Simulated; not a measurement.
# A failed SCF run of Ni

The cell (1 atom) is Ni as a measured crystal structure (space group Fm-3m). Source: COD entry 4320510; it may be a high-temperature, high-pressure or metastable form.

The calculation used a development build ahead of 0.2.0, DFT, PBE+U, PAW, plane waves, scalar-relativistic.

```yaml
crystal:
  lattice:
    - [0.0, 1.76987, 1.76987]
    - [1.76987, 0.0, 1.76987]
    - [1.76987, 1.76987, 0.0]
  atoms:
    - { symbol: Ni, position: [0.0, 0.0, 0.0], spin: 2.0 }
magnetization:
  spin_polarized: true
hamiltonian:
  xc: pbe
  pseudopotentials: { kind: paw }
  hubbard: { sites: [{ species: Ni, l: d, u_eff: 6.2 }] }
basis:
  ecutwfc: 420
kpoints:
  mp_grid: { grid: [13, 13, 13] }
scf:
  occupations: { method: fermi_dirac, width: 0.01 }
  lower_state_search: "off"
  algorithm: density_mixing
  max_iter: 60
  mixing: {}
output:
  forces: true
  stress: true
```

The starting density is a sum of atomic densities.

A static U favours moments and orbital order; the result depends on U and need not be the measured state. With one magnetic atom in the cell its copies can only be parallel; orders in a larger cell may lie lower. Only one magnetic start was run, with no search, so the state need not be the lowest. The U is a test value, not one fitted to this metal, and a U on a metal's d shells tends to overstate moments.

It took 3.8 s on 2 threads of x86-64 server CPU (shared host), peak memory 0.3 GiB.

```
SCF iter   1: F=—  HF=-5835.973655 eV  |F-HF|=—  |Δ(HF+E_count)|=         —  Δρ=1.42e-1 (↑8.12e-2 ↓1.42e-1)  dr2=2.74e-1  dr2_m=1.24e0  M=0.942 μB ∫|m|=1.129 μB  β_m=0.30  ethr=1.55e-3  ⟨swp⟩=1.0  Hψ=15451  notcnv=0
Mixer restart at iter 1: flushing history
preconditioner: auto → none  [metal: Δε(μ)=0.003 eV  Ē_g=18.322 eV  σ=0.010 eV  W_gap=0.07  n_scr=0 (ndim 8)  ℏωp=35.3 eV  f_vac=0.000  D(μ)=1.62/eV (n_scr^D=26)]
spin-set hold released at iteration 1 (the charge has settled, or the pull on large starting moments outlasts its swing): the magnetisation degrees of freedom join the quasi-Newton model from the next iteration; the mixer history was flushed
SCF iter   2: F=—  HF=-5836.331364 eV  |F-HF|=—  |Δ(HF+E_count)|=   3.58e-1  Δρ=8.63e-2 (↑7.82e-2 ↓8.63e-2)  dr2=7.63e-3  dr2_m=6.79e-1  M=0.913 μB ∫|m|=1.112 μB  β_m=0.60  ethr=1.52e-3  ⟨swp⟩=2.4  Hψ=3858  notcnv=0
SCF iter   3: F=—  HF=-5837.246465 eV  |F-HF|=—  |Δ(HF+E_count)|=   9.15e-1  Δρ=1.48e-1 (↑3.73e-2 ↓1.48e-1)  dr2=1.94e0  dr2_m=3.71e-1  M=0.584 μB ∫|m|=0.807 μB  β_m=0.60  ethr=4.24e-5  ⟨swp⟩=3.7  Hψ=6808  notcnv=0  defer=40
SCF iter   4: F=—  HF=-5836.919151 eV  |F-HF|=—  |Δ(HF+E_count)|=   3.27e-1  Δρ=1.86e-2 (↑1.39e-2 ↓1.86e-2)  dr2=5.47e-2  dr2_m=3.37e-3  M=0.650 μB ∫|m|=0.854 μB  β_m=0.58  ethr=4.24e-5  ⟨swp⟩=4.6  Hψ=7912  notcnv=0  defer=100
SCF iter   5: F=—  HF=-5836.921662 eV  |F-HF|=—  |Δ(HF+E_count)|=   2.51e-3  Δρ=3.93e-3 (↑3.93e-3 ↓3.72e-3)  dr2=2.28e-3  dr2_m=4.76e-4  M=0.657 μB ∫|m|=0.847 μB  β_m=0.79  ethr=4.24e-5  ⟨swp⟩=2.8  Hψ=5194  notcnv=0  defer=102
SCF iter   6: F=—  HF=-5836.923825 eV  |F-HF|=—  |Δ(HF+E_count)|=   2.16e-3  Δρ=7.09e-4 (↑4.23e-4 ↓7.09e-4)  dr2=6.60e-6  dr2_m=3.05e-5  M=0.673 μB ∫|m|=0.844 μB  β_m=0.89  ethr=1.26e-5  ⟨swp⟩=2.8  Hψ=3872  notcnv=0  defer=102
SCF iter   7: F=—  HF=-5836.923896 eV  |F-HF|=—  |Δ(HF+E_count)|=   7.04e-5  Δρ=5.57e-4 (↑3.99e-4 ↓5.57e-4)  dr2=2.23e-6  dr2_m=2.23e-5  M=0.678 μB ∫|m|=0.844 μB  β_m=0.95  ethr=3.67e-8  ⟨swp⟩=2.0  Hψ=4299  notcnv=0  defer=102
[... 43 iterations left out ...]
SCF iter  51: F=—  HF=-5836.923867 eV  |F-HF|=—  |Δ(HF+E_count)|=   3.04e-5  Δρ=4.79e-4 (↑2.96e-4 ↓4.79e-4)  dr2=2.73e-6  dr2_m=1.50e-5  M=0.666 μB ∫|m|=0.835 μB  β_m=0.00  ethr=8.84e-9  ⟨swp⟩=2.3  Hψ=3674  notcnv=0  defer=100
SCF iter  52: F=—  HF=-5836.923866 eV  |F-HF|=—  |Δ(HF+E_count)|=   1.02e-6  Δρ=4.86e-4 (↑2.98e-4 ↓4.86e-4)  dr2=2.94e-6  dr2_m=1.54e-5  M=0.666 μB ∫|m|=0.835 μB  β_m=0.01  ethr=8.84e-9  ⟨swp⟩=1.0  Hψ=2293  notcnv=0  defer=100
SCF iter  53: F=—  HF=-5836.923822 eV  |F-HF|=—  |Δ(HF+E_count)|=   4.40e-5  Δρ=1.17e-3 (↑7.28e-4 ↓1.17e-3)  dr2=1.56e-5  dr2_m=9.01e-5  M=0.661 μB ∫|m|=0.829 μB  β_m=0.01  ethr=8.84e-9  ⟨swp⟩=2.3  Hψ=3791  notcnv=0  defer=100  recentre
SCF iter  54: F=—  HF=-5836.923840 eV  |F-HF|=—  |Δ(HF+E_count)|=   1.86e-5  Δρ=8.67e-4 (↑5.40e-4 ↓8.67e-4)  dr2=8.60e-6  dr2_m=4.96e-5  M=0.662 μB ∫|m|=0.830 μB  β_m=0.01  ethr=8.84e-9  ⟨swp⟩=1.6  Hψ=2791  notcnv=0  defer=100
SCF iter  55: F=—  HF=-5836.923865 eV  |F-HF|=—  |Δ(HF+E_count)|=   2.53e-5  Δρ=4.85e-4 (↑3.03e-4 ↓4.85e-4)  dr2=2.67e-6  dr2_m=1.55e-5  M=0.666 μB ∫|m|=0.834 μB  β_m=0.01  ethr=8.84e-9  ⟨swp⟩=2.1  Hψ=3571  notcnv=0  defer=100
SCF iter  56: F=—  HF=-5836.923855 eV  |F-HF|=—  |Δ(HF+E_count)|=   1.06e-5  Δρ=6.18e-4 (↑3.85e-4 ↓6.18e-4)  dr2=4.33e-6  dr2_m=2.52e-5  M=0.664 μB ∫|m|=0.832 μB  β_m=0.01  ethr=8.84e-9  ⟨swp⟩=1.9  Hψ=3009  notcnv=0  defer=100
SCF iter  57: F=—  HF=-5836.923864 eV  |F-HF|=—  |Δ(HF+E_count)|=   9.01e-6  Δρ=4.99e-4 (↑3.11e-4 ↓4.99e-4)  dr2=2.87e-6  dr2_m=1.65e-5  M=0.666 μB ∫|m|=0.834 μB  β_m=0.01  ethr=8.84e-9  ⟨swp⟩=1.6  Hψ=2750  notcnv=0  defer=100
SCF iter  58: F=—  HF=-5836.923865 eV  |F-HF|=—  |Δ(HF+E_count)|=   1.33e-6  Δρ=4.89e-4 (↑3.04e-4 ↓4.89e-4)  dr2=2.71e-6  dr2_m=1.58e-5  M=0.666 μB ∫|m|=0.834 μB  β_m=0.01  ethr=8.84e-9  ⟨swp⟩=1.0  Hψ=5299  notcnv=0
SCF iter  59: F=—  HF=-5836.923869 eV  |F-HF|=—  |Δ(HF+E_count)|=   3.95e-6  Δρ=4.72e-4 (↑2.94e-4 ↓4.72e-4)  dr2=2.54e-6  dr2_m=1.47e-5  M=0.667 μB ∫|m|=0.835 μB  β_m=0.00  ethr=8.84e-9  ⟨swp⟩=1.0  Hψ=5748  notcnv=0
SCF iter  60: F=—  HF=-5836.923877 eV  |F-HF|=—  |Δ(HF+E_count)|=   8.10e-6  Δρ=5.14e-4 (↑3.21e-4 ↓5.14e-4)  dr2=2.94e-6  dr2_m=1.75e-5  M=0.670 μB ∫|m|=0.838 μB  β_m=0.02  ethr=8.84e-9  ⟨swp⟩=1.1  Hψ=5817  notcnv=0
did not converge after 60 iterations: magnetization_residual = 1.75e-5 (threshold 1.00e-7), under the density mixer `msr1`, which `scf.mixing.algorithm: auto` chose by the deck's other keys (type `scf.mixing.algorithm: msr1` to keep it) [...]
```

Task: What is the cause, and what cures it?

Result: The test that isn't met at the end is that of the magnetisation (residual 1.75e-5 eV). The setting at fault is “Fermi–Dirac width 0.01 eV, no switch to direct minimisation”: with the default settings (MSR1 mixing, preconditioner none) the same cell converges in 10 iterations, spin-polarised, site moments Ni1 0.75 μB, total 0.69 μB per cell, no gap on the k-mesh. With so narrow a smearing, small shifts of levels near the Fermi energy change occupations abruptly. Changes that cure it: Fermi–Dirac smearing of 0.1 eV (10 iterations). No help: iteration limit raised to 200 (wanders, last residual 8e-05 eV).
